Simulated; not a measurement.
A starting guess for W:

```
CELL_PARAMETERS angstrom
      0.00000     2.92568     2.92568
      2.92568     0.00000     2.92568
      2.92568     2.92568     0.00000
ATOMIC_POSITIONS crystal
  W  0.00000 0.00000 0.00000
  W  0.25000 0.25000 0.25000
```

Problem. What pressure does PBE (plane waves, PAW) find here?

Solution. -1.3 GPa.

Problem. Cell and atoms are relaxed under the start's symmetry. What changes?

Solution. The volume shrinks by 1.1 % and the energy changes by -1 meV/atom; space group Fd-3m. Structure at the end of this first relaxation, on a coarse k-mesh:
```
CELL_PARAMETERS angstrom
      0.00000     2.91491     2.91491
      2.91491     0.00000     2.91491
      2.91491     2.91491     0.00000
ATOMIC_POSITIONS crystal
  W  0.00000 0.00000 0.00000
  W  0.25000 0.25000 0.25000
```

The start of the workflow was typed in or built on a structure type; neither database checked (COD, Materials Project) lists it. It is not the phase usual at ambient conditions (space group No. 229). The PBE relaxation kept the symmetry of its start; its stability against distortions is not shown here. No spin polarisation was allowed. Scalar-relativistic: spin–orbit coupling is off unless named, which matters more the heavier the elements.

Potentials: the later of the program's two PAW sets.
